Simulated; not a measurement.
An input:

Input:
```yaml
crystal:
  lattice:
    - [0.0, 2.35749, 2.35749]
    - [2.35749, 0.0, 2.35749]
    - [2.35749, 2.35749, 0.0]
  atoms:
    - { symbol: Co, position: [0.0, 0.0, 0.0], spin: 3.0 }
    - { symbol: Al, position: [0.5, 0.5, 0.5], spin: 0.0 }
kpoints:
  mp_grid: { grid: [12, 12, 12] }
basis: { xc_grid: 2 }
hamiltonian:
  xc: pbe
  pseudopotentials: { paw: { folder: ./paw }, kind: paw }
magnetization: { spin_polarized: true }
scf:
  occupations: { method: gaussian, width: 0.1 }
relax:
  f_tol: 0.02
  max_steps: 150
  cell: {}
output: { eigenvalues: true, populations: true }
```

**Question.** How many symmetry operations and irreducible k-points will the run report?

**Answer.** 48 operations, 72 of 1728 k-points.

**Question.** With a cutoff of 420 eV, how many plane waves at Γ?

**Answer.** 531.

It took around 28 core-seconds (rough) on shared server cores.

Space group Fm-3m (rock salt). The start of the workflow was typed in or built on a structure type; neither database checked (COD, Materials Project) lists it. Whether it is the stable phase at ambient conditions was not checked. Symmetry was held in the PBE relaxation; whether a distortion lowers the energy is not shown. The workflow began spin-polarised and lost its moments. Its formation energy is positive at this level, so the cell may be metastable or incomplete.

Potentials: the earlier of the program's two PAW sets.

The program is a plane-wave DFT code.
